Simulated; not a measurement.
Data:

InAs (rock salt, Fm-3m), a = b = c = 5.7503 Å, α = β = γ = 90.00°; the cell used has 2 atoms.

This is the PBE-relaxed structure.

All from the unnamed program at the PBE level (PAW), unless another level is named. Estimate the electronic character.

metallic (no gap).

And the formation energy from the elements (no fitted shifts)?

-0.041 eV/atom.

What about the density of states at the Fermi level?

0.64 states/eV per atom (mean over ±0.08 eV).

A made-up cell: these elements were put on the sites of a structure type; the Crystallography Open Database copy checked does not list it. It is not the phase usual at ambient conditions (space group No. 216). Symmetry was held in the PBE relaxation; whether a distortion lowers the energy is not shown. The volume moved by 17 % from the start of the relaxation. The references are the lowest solids computed at this level, not always the standard phases. Scalar-relativistic: spin–orbit coupling is off unless named, which matters more the heavier the elements.

Potentials: the later of the program's two PAW sets.
